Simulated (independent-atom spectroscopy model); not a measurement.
# Ion backscattering of Ag₃Sn₂Ge₃P₆

Material: Ag₃Sn₂Ge₃P₆, density 5.34 g/cm³ (from a DFT-relaxed cell). Calculated for a thin film: kinematic factor at the mean atomic weight, Rutherford cross section in the laboratory frame with L'Ecuyer screening, area = atoms × cross section. Energy loss, isotope splitting and nuclear resonances are left out, resolution is ideal, and atoms about as light as the ion give no peak.

Conditions: 2.3 MeV ⁴He ions, scattering angle 170°.

| energy (keV) | assignment | relative intensity | kinematic factor | cross section (b/sr) |
| --- | --- | --- | --- | --- |
| 1373 | P | 19.9 | 0.5970 | 0.216 |
| 1848 | Ge | 46.3 | 0.8033 | 1.01 |
| 1985 | Ag | 100.0 | 0.8630 | 2.18 |
| 2012 | Sn | 75.4 | 0.8747 | 2.46 |

Problem. How do the shares of the listed intensity compare with the atomic fractions?

Solution. Ag: 41.4 % of the intensity, 21.4 % of the atoms; Sn: 31.2 % of the intensity, 14.3 % of the atoms; Ge: 19.2 % of the intensity, 21.4 % of the atoms; P: 8.2 % of the intensity, 42.9 % of the atoms. The Rutherford cross section grows roughly as Z².
